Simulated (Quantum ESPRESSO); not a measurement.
# Ba2CaMoO6 (changed cell): field gradients at the nuclei

```
Ba2CaMoO6
1.0
    0.00000     4.20782     4.33533
    4.20782     0.00000     4.33533
    4.20782     4.20782     0.00000
Ba Ca Mo O
2 1 1 6
Direct
  0.75000   0.75000   0.75000
  0.25000   0.25000   0.25000
  0.00000   0.00000   0.00000
  0.50000   0.50000   0.50000
  0.72619   0.72619   0.27381
  0.27381   0.27381   0.72619
  0.27095   0.72905   0.72905
  0.72905   0.27095   0.27095
  0.72905   0.27095   0.72905
  0.27095   0.72905   0.27095
```
The cell was made here from a computed Materials Project entry: strained by +2 % along the cube axis and by -1 % across it, atoms relaxed (PBE without dispersion, pw.x of a modified build of Quantum ESPRESSO, symmetry kept). The parent is Ba2CaMoO6 in Fm-3m; whether this form has been observed was not checked. Stability against distortions was not tested. The run has no spin polarisation.

Computed: field gradients by a PBE PAW density (pw.x of Quantum ESPRESSO, JTH datasets) with the all-electron reconstruction of Petrilli and co-workers, 22.5 Ha, k-mesh 5×5×5 through Γ.

```json
[
 {"site": "Ba (atoms 1, 2)", "site symmetry": "-4m2", "Vzz (a.u.)": "under 0.02", "η_Q": "–", "∣C_Q∣ (MHz)": "under 1.2 (¹³⁷Ba)"},
 {"site": "Ca (atom 3)", "site symmetry": "4/mmm", "Vzz (a.u.)": "0.224", "η_Q": "0.00", "∣C_Q∣ (MHz)": "2.15 (⁴³Ca)"},
 {"site": "Mo (atom 4)", "site symmetry": "4/mmm", "Vzz (a.u.)": "0.512", "η_Q": "0.00", "∣C_Q∣ (MHz)": "2.64 (⁹⁵Mo)"},
 {"site": "O1 (atoms 5, 6)", "site symmetry": "4mm", "Vzz (a.u.)": "0.036", "η_Q": "0.00", "∣C_Q∣ (MHz)": "0.21 (¹⁷O)"},
 {"site": "O2 (atoms 7, 8, 9, 10)", "site symmetry": "m2m", "Vzz (a.u.)": "0.093", "η_Q": "0.83", "∣C_Q∣ (MHz)": "0.56 (¹⁷O)"}
]
```

Quadrupole moments taken as inputs (sizes, barn, from the tables of PySCF and pymatgen): ¹³⁷Ba 0.245, ⁴³Ca 0.0408, ⁹⁵Mo 0.022, ¹⁷O 0.0256.

Principal values are ordered |Vxx| ≤ |Vyy| ≤ |Vzz|, η = (Vxx − Vyy)/Vzz, and C_Q = eQVzz/h is given by its size. Cores are frozen. Against all-electron runs on small test molecules, this scheme's |Vzz| missed by +6 % on Mo, −2 to +6 % on O. Ca had no test against all-electron runs. Static lattice: thermal averaging is not included.
